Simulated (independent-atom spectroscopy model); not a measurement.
Simulated: angle-resolved photoelectron peak ratio of a uniform film on a substrate, with effective attenuation lengths from TPP-2M inelastic mean free paths (nominal band gaps) corrected for elastic scattering by the single-scattering albedo, Dirac-Hartree-Slater cross sections, magic-angle geometry in the dipole approximation. Angles are from the surface normal. Film ZnSe (5.07 g/cm³) on Si (2.33 g/cm³), photon energy 1253.6 eV, peaks Zn 2p3/2 (film) and Si 2s (substrate).

Attenuation lengths: 0.565 nm for the film peak in the film, 1.78 nm for the substrate peak in the film and 2.33 nm in the substrate.

Q: The model is R = R∞·[1 − exp(−d/(L_f cos θ))]/exp(−d/(L_s cos θ)), with L_f and L_s the lengths of the film and substrate peaks in the film, and R∞ = 2.153 the ratio of the two bulk signals. How thick is the film?

```
emission angle (°)  film/substrate ratio
                 0                  88.1
                10                  93.3
                20                   112
                30                   156
                40                   274
```

A: d = 6.6 nm. At normal emission 1 − exp(−d/L_f) = 1.00 and exp(−d/L_s) = 0.0244, which gives R ≈ 88.1.
